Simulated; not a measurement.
**CmIr2 (MgCu2-type structure)**

Level of theory: DFT, PBE with spin–orbit coupling, two-component spinors; plane waves to 420 eV with PAW datasets, 6×6×6 k-mesh, Gaussian smearing of 0.05 eV. The datasets are the program's generated set soft_2.

```yaml
crystal:
  lattice:
    - [0.00000, 3.80704, 3.80704]
    - [3.80704, 0.00000, 3.80704]
    - [3.80704, 3.80704, 0.00000]
  atoms:
    - { symbol: Cm, position: [0.75000, 0.75000, 0.75000] }
    - { symbol: Cm, position: [0.50000, 0.50000, 0.50000] }
    - { symbol: Ir, position: [0.12500, 0.12500, 0.12500] }
    - { symbol: Ir, position: [0.62500, 0.12500, 0.12500] }
    - { symbol: Ir, position: [0.12500, 0.62500, 0.12500] }
    - { symbol: Ir, position: [0.12500, 0.12500, 0.62500] }
```

The start was a prototype's sites filled with these elements; the Crystallography Open Database holds the compound in this structure.

Magnetic state: ferromagnetic, site spin moments Cm 5.77 μB, along [001] (Cartesian), which lowers the symmetry.

Cell and atoms are those of this level's equilibrium.

The cell has space group Fd-3m (read at 0.01 Å). In it the stress is 0.00, 0.00, 0.00, 0.00, 0.00, 0.00 GPa and the largest force component 0.000 eV/Å. Each change below starts from this cell, without further relaxation. Stress is in GPa, positive in compression, in the order xx, yy, zz, yz, xz, xy; energies are counted from the cell above and are free energies with the smearing's entropy, which match forces and stress in a metal.

Question: What happens when atom 5 (Ir) is moved by 0.08 Å along z?

Answer: The energy changes by 25.9 meV per cell, and the force on it along the shift is -0.653 eV/Å (−F/u = 8.16 eV/Å²). Stress: 0.14, 0.14, 0.25, -0.05, 0.05, 0.05.
| atom | Fx (eV/Å) | Fy | Fz |
| --- | --- | --- | --- |
| Cm1 | -0.049 | 0.049 | 0.092 |
| Cm2 | -0.048 | 0.048 | 0.070 |
| Ir3 | 0.356 | 0.056 | 0.235 |
| Ir4 | 0.056 | -0.056 | 0.021 |
| Ir5 | -0.261 | 0.261 | -0.653 |
| Ir6 | -0.056 | -0.356 | 0.235 |
In a harmonic crystal the energy would rise by −½F·u = ½ × 8.16 × 0.08² eV = 26.1 meV, which matches.

Question: What stress follows from an engineering strain of 3 % in yy, atoms carried along?

Answer: -4.11, -7.48, -4.09, 0.00, 0.00, 0.00 GPa; the energy changes by 80.3 meV per cell.
The change of the stress over the strain gives a clamped-atom stiffness of about 249 GPa for this component, a secant value that lies under the elastic constant in tension and over it in compression, by several per cent for each per cent of strain.
In a harmonic crystal the energy would rise by V(½Cε² − σ₀ε), with σ₀ the stress of the unstrained cell, = 77.3 meV, close to the run's value; the rest has the sign of the anharmonic part, which a secant stiffness overstates.

Without a U the 5f levels of Cm lie too near the Fermi level, so their share of the states there, and what hangs on it, is overstated. Site moments are of spin, integrated over Gaussian weights of 0.5 Å, which gives about a tenth less on f atoms than spheres do. Only parallel moments were tried, so the real magnetic order may be another.

The open shells may stand above their lowest state.

Cost: 3 timed runs behind this (inputs of 6 atoms) needed 76 to 94 s of wall time each, on 8 threads (processor not recorded). The program was a development build.
